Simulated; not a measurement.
MoS2: a ladder of calculations

Cell of run 1: a structure deposited in the COD, atoms as given.

```cif
data_MoS2
_symmetry_space_group_name_H-M 'P6_3/mmc'
_symmetry_Int_Tables_number 194
_cell_length_a 3.1690
_cell_length_b 3.1690
_cell_length_c 12.3240
_cell_angle_alpha 90.000
_cell_angle_beta 90.000
_cell_angle_gamma 120.000
loop_
_atom_site_label
_atom_site_type_symbol
_atom_site_symmetry_multiplicity
_atom_site_Wyckoff_symbol
_atom_site_fract_x
_atom_site_fract_y
_atom_site_fract_z
Mo Mo 2 c 0.3333 0.6667 0.2500
S S 4 f 0.3333 0.6667 0.6230
```

One atom of each set is listed.

Relaxed positions (PBE, cell held):

Mo (0.3333, 0.6667, 0.2500)
S (0.3333, 0.6667, 0.6233)

All runs are DFT with the program (plane waves and PAW, scalar-relativistic unless spin–orbit coupling is named, Γ-centred meshes, Fermi–Dirac smearing where given) in this cell. Start moments of run 1 as typed (μB): 2 on each Mo, none on the rest.

Run 1: PBE, parallel start moments, atoms as given; 420 eV, 11×11×3 k-points, smearing 0.02 eV.
Run 2: r2SCAN, parallel start moments, at the relaxed atoms; 500 eV, 11×11×3 k-points, smearing 0.02 eV.
Run 3: LDA, parallel start moments, at the relaxed atoms; 420 eV, 11×11×3 k-points, smearing 0.02 eV.

(1) What does each run give, and what moves the gradients most?

## Answers

(1) 

```csv
run,Mo V_zz (η),S V_zz (η)
1,-7.53 (0.00),-5.24 (0.00)
2,-7.71 (0.00),-5.38 (0.00)
3,-7.73 (0.00),-5.32 (0.00)
```

V_zz in 10²¹ V/m². Against run 1, the gradient tensors on these sites move by at most 0.17 in run 2 (Mo), 0.20 in run 3 (Mo).

Without spin–orbit coupling (the program notes it for Mo) the gradients can shift by some per cent, and by up to a factor of two, as the program warns. In run 2 the program didn't check the stability of the electronic state in full, so a lower one may lie near. In runs 1, 2, 3 the start moments die out. In run 3 the atoms aren't at the calculated equilibrium (largest force 0.42 eV/Å). The cell isn't the equilibrium one in run 3 (calculated pressure -5 GPa), and the entry's cell may itself be off.

Cost: 3 timed runs behind this (inputs of 6 atoms) needed 3.3 to 9.4 s of wall time each, on 4 threads of Intel Xeon 6975P-C (Granite Rapids). Launch command: `dft run input.yaml --threads 4 --pin off --max-ram 8192MiB --backend cpu --events-out ev --progress --plain --runs-dir out`. The hosts were shared, so the times are rough. The program was a development build.
